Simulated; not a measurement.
Input:

CsLiWO4:
```cif
data_Cs2Li2O8W2
_chemical_formula_sum 'Cs2 Li2 W2 O8'
_space_group_name_H-M_alt 'I-4'
_space_group_IT_number 82
_space_group_name_Hall 'I -4'
_cell_length_a 5.90016
_cell_length_b 5.90016
_cell_length_c 8.15979
_cell_angle_alpha 90.000
_cell_angle_beta 90.000
_cell_angle_gamma 90.000
loop_
_atom_site_label
_atom_site_type_symbol
_atom_site_symmetry_multiplicity
_atom_site_Wyckoff_symbol
_atom_site_fract_x
_atom_site_fract_y
_atom_site_fract_z
_atom_site_occupancy
Cs1 Cs 2 a 0.00000 0.00000 0.00000 1
Li1 Li 2 c 0.00000 0.50000 0.25000 1
W1 W 2 b 0.00000 0.00000 0.50000 1
O1 O 8 g 0.07453 0.23512 0.37419 1
```
(The calculation used a cell of 7 atoms; values per cell refer to that cell.)

This is the PBEsol-relaxed structure.

Q: All from DFT-PBEsol with PAW potentials, unless another level is named. Predict the electronic dielectric constant ε∞ (DFPT)?

A: 2.59 (xx = yy), 2.60 (zz).

Q: Give the Born charges (a third of the trace).

A: Cs +1.35, Li +1.29, W +3.17, O -1.45 e.

Q: Predict the Bader charges.

A: Cs +0.88, Li +0.89, W +2.76, O -1.13 e.

The workflow started from a Materials Project entry (that database holds measured and hypothetical structures alike); the Crystallography Open Database copy checked does not list it. Whether it is the stable phase at ambient conditions was not checked. The cell was relaxed with PBEsol under the symmetry of its start; whether a distortion lowers the energy is not shown. No spin polarisation was allowed. No Hubbard U is applied. Spin–orbit coupling is left out wherever it is not named.

Potentials: the later of the program's two PAW sets.
